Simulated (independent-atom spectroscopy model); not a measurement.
**GaN: calculated X-ray and electron spectroscopy data**

Density 6.15 g/cm³ (nominal value); formula mass 83.7 g/mol; mass fractions Ga 83.3 %, N 16.7 %.

**X-ray fluorescence.** Simulated primary fluorescence of a thick homogeneous sample (Sherman equation, xraylib cascade cross sections); no secondary enhancement or detector response. Only a fixed set of main lines is modelled (Kα, Kβ; from Sc Lℓ, Lη, Lα, Lβ1-4,6,15, Lγ1-3; from Gd Mα and Mβ, which are rough), and Siegbahn partners within 80 eV are merged at their weighted mean. Lines under 1 keV or 0.3 % are left out.

Conditions: 40 keV photons, incidence 30°, take-off 60° from the surface.

```csv
energy (keV),assignment,relative intensity,depth (μm)
9.243,"Ga Kα1,2",100.0,32
10.263,"Ga Kβ1,3",17.6,40
```

The depth is the 1/e sampling depth of each line in this geometry.

**Photoelectron survey.** Simulated survey. Each area is atoms × Dirac-Hartree-Slater cross section × dipole angular factor (unpolarised light) × TPP-2M mean free path, with flat transmission and tabulated elemental binding energies, so there are no chemical shifts. The TPP-2M gap parameter is 3.4 eV. At this photon energy non-dipole terms are ignored and TPP-2M is extrapolated. Listed are full shells bound by more than 14 eV, with kinetic energy above 150 eV and area above 1 % of the strongest (a doublet is listed only if both partners pass the cuts on binding and kinetic energy, and then whole if its stronger partner passes 1 %); Auger lines and the 2s levels of N, O and F are left out, and shallow levels are bands in real solids.

Conditions: photon energy 2984.3 eV, 90° between source and analyser.

```
binding energy (eV)  assignment  relative intensity
               18.7       Ga 3d                 3.5
              100.0    Ga 3p3/2                15.9
              103.5    Ga 3p1/2                 8.4
              159.5       Ga 3s                14.4
              401.6        N 1s                10.9
             1116.4    Ga 2p3/2               100.0
             1143.2    Ga 2p1/2                52.1
             1299.0       Ga 2s                60.0
```

**X-ray optical constants.** With n = 1 − δ + iβ, δ and β are computed by summing Henke factors over the formula unit; they are rough near edges. The attenuation length counts photoabsorption alone, and no critical angle is given where β exceeds 0.3 δ.

```
hν (eV)          δ          β  attenuation length (μm)  critical angle (°)
    277  8.949e-03  5.097e-03                   0.0699                   –
    652  2.117e-03  5.486e-04                    0.276                3.73
  929.7  9.619e-04  1.520e-04                    0.698                2.51
 1253.6  5.365e-04  2.963e-04                    0.266                   –
   2790  1.500e-04  1.993e-05                     1.77               0.992
 6403.8  2.772e-05  9.179e-07                     16.8               0.427
 6930.3  2.357e-05  6.814e-07                     20.9               0.393
   7860  1.817e-05  4.227e-07                     29.7               0.345
12398.4  7.406e-06  5.822e-07                     13.7               0.221
  19600  3.042e-06  1.070e-07                     47.1               0.141
```

The total electron density is 1.68 per Å³.

**Electron mean free paths.** Calculated: TPP-2M for λ, Dirac partial waves of free atoms for elastic scattering, and the effective attenuation length L = λ(1 − 0.738 ω), ω being the single-scattering albedo. The TPP-2M gap parameter is 3.4 eV. Both formulas are extrapolated above 2 keV.

TPP-2M valence count per formula unit: 8; free-electron plasmon energy 22.1 eV.

| energy (eV) | inelastic λ (nm) | elastic (nm) | transport (nm) | albedo | attenuation length (nm) |
| --- | --- | --- | --- | --- | --- |
| 300 | 0.830 | 0.507 | 1.47 | 0.361 | 0.608 |
| 1000 | 1.91 | 1.02 | 5.69 | 0.252 | 1.56 |
| 1200 | 2.20 | 1.15 | 7.29 | 0.232 | 1.82 |
| 1260 | 2.28 | 1.18 | 7.79 | 0.227 | 1.90 |
| 2000 | 3.28 | 1.59 | 14.8 | 0.181 | 2.84 |
| 3000 | 4.54 | 2.07 | 27.0 | 0.144 | 4.06 |
| 8000 | 10.2 | 4.14 | 125 | 0.076 | 9.66 |
| 8600 | 10.9 | 4.36 | 140 | 0.072 | 10.3 |

**X-ray optical constants.** Calculated from Henke scattering factors for independent atoms, n = 1 − δ + iβ; rough below about 100 eV and near edges. The attenuation length counts photoabsorption alone, and no critical angle is given where β exceeds 0.3 δ.

| hν (eV) | δ | β | attenuation length (μm) | critical angle (°) |
| --- | --- | --- | --- | --- |
| 52.5 | 6.671e-02 | 8.555e-02 | 0.0220 | – |
| 91.84 | 3.192e-02 | 3.879e-02 | 0.0277 | – |
| 120 | 2.399e-02 | 2.750e-02 | 0.0299 | – |
| 183.3 | 1.574e-02 | 1.273e-02 | 0.0423 | – |
| 1253.6 | 5.365e-04 | 2.963e-04 | 0.266 | – |
| 6403.8 | 2.772e-05 | 9.179e-07 | 16.8 | 0.427 |
| 6930.3 | 2.357e-05 | 6.814e-07 | 20.9 | 0.393 |
| 9251.7 | 1.286e-05 | 2.260e-07 | 47.2 | 0.291 |
| 13900 | 5.974e-06 | 3.846e-07 | 18.5 | 0.198 |
| 16100 | 4.491e-06 | 2.237e-07 | 27.4 | 0.172 |
| 17479.3 | 3.819e-06 | 1.646e-07 | 34.3 | 0.158 |

The total electron density is 1.68 per Å³.

**Electron-excited X-ray lines.** Calculated thin-foil intensities (RBEB ionisation, xraylib yields and rates) for an ideal detector. Only a fixed set of main lines is modelled (Kα, Kβ; from Sc Lℓ, Lη, Lα, Lβ1-4,6,15, Lγ1-3; from Gd Mα and Mβ, which are rough), and Siegbahn partners within 80 eV are merged at their weighted mean. Lines under 0.5 % are left out.

Conditions: 120 keV beam, spectrum up to 10 keV.

```tsv
energy (keV)	assignment	relative intensity
0.392	N Kα1,2	47.2
0.957	Ga Lℓ	5.2
0.984	Ga Lη	2.2
1.098	Ga Lα1,2	100.0
1.125	Ga Lβ1	45.5
1.193	Ga Lβ3,4	5.6
9.243	Ga Kα1,2	82.8
```

**Core-loss edges.** Simulated for a thin specimen: atoms × partial cross section (first Born approximation, Dirac-Hartree-Slater continuum), single scattering, no white lines or giant resonances. Listed are K, p, d and f edges from 35 to 3200 eV; where a pair is split by more than 0.35 of the window only the lower edge is given, and overlap of windows is ignored.

Conditions: 80 keV beam, collection semi-angle 10 mrad, window 50 eV.

| edge (eV) | assignment | relative intensity | cross section (b) |
| --- | --- | --- | --- |
| 100 | Ga M2,3 | 100.0 | 9400 |
| 402 | N K | 17.9 | 1680 |
| 1116 | Ga L3 | 2.0 | 192 |

**Photon attenuation.** Mixture-rule values, computed from tabulated elemental coefficients (Elam et al. 2002): photoabsorption, coherent and incoherent scattering.

| hν (keV) | μ/ρ (cm²/g) | half-value layer (mm) | photo (%) | coherent (%) | incoherent (%) |
| --- | --- | --- | --- | --- | --- |
| 5 | 193.9 | 0.00581 | 98.6 | 1.4 | 0.0 |
| 10.9 | 162.7 | 0.00693 | 99.2 | 0.7 | 0.1 |
| 15 | 71.29 | 0.0158 | 98.7 | 1.1 | 0.1 |
| 20 | 32.81 | 0.0343 | 98.0 | 1.7 | 0.3 |
| 59.54 | 1.619 | 0.696 | 85.6 | 6.2 | 8.2 |
| 59.9 | 1.593 | 0.708 | 85.4 | 6.3 | 8.3 |
| 100 | 0.4584 | 2.46 | 63.5 | 9.0 | 27.6 |
| 192 | 0.1623 | 6.95 | 24.9 | 7.6 | 67.6 |
| 300 | 0.1114 | 10.1 | 9.7 | 4.7 | 85.6 |
| 511 | 0.08225 | 13.7 | 3.1 | 2.2 | 94.7 |
